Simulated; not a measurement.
A starting guess for AlB2W2:

```yaml
crystal:
  lattice:
    - [1.50960, -5.70700, 0.00000]
    - [1.50960, 5.70700, 0.00000]
    - [0.00000, 0.00000, 2.99020]
  atoms:
    - { symbol: Al, position: [0.00000, 0.00000, 0.00000] }
    - { symbol: W, position: [0.35307, 0.64693, 0.50000] }
    - { symbol: W, position: [0.64693, 0.35307, 0.50000] }
    - { symbol: B, position: [0.20579, 0.79421, 0.00000] }
    - { symbol: B, position: [0.79421, 0.20579, 0.00000] }
```

Question: What pressure and largest force component does DFT-PBEsol with PAW potentials find here?

Answer: 25.7 GPa and 1.82 eV/Å.

Question: Cell and atoms are relaxed under the start's symmetry. What changes?

Answer: The volume grows by 6.8 % and the energy changes by -72 meV/atom; space group Cmmm. Structure at the end of this first relaxation, on a coarse k-mesh:
```yaml
crystal:
  lattice:
    - [1.53353, -5.75675, 0.00000]
    - [1.53353, 5.75675, 0.00000]
    - [0.00000, 0.00000, 3.11546]
  atoms:
    - { symbol: Al, position: [0.00000, 0.00000, 0.00000] }
    - { symbol: W, position: [0.35667, 0.64333, 0.50000] }
    - { symbol: W, position: [0.64333, 0.35667, 0.50000] }
    - { symbol: B, position: [0.20570, 0.79430, 0.00000] }
    - { symbol: B, position: [0.79430, 0.20570, 0.00000] }
```

The start of the workflow was typed in or built on a structure type; neither database checked (COD, Materials Project) lists it. Its standing as an ambient phase is unchecked. The PBEsol relaxation kept the symmetry of its start; its stability against distortions is not shown here. No spin polarisation was allowed. Spin–orbit coupling is left out wherever it is not named.

Potentials: the later of the program's two PAW sets.
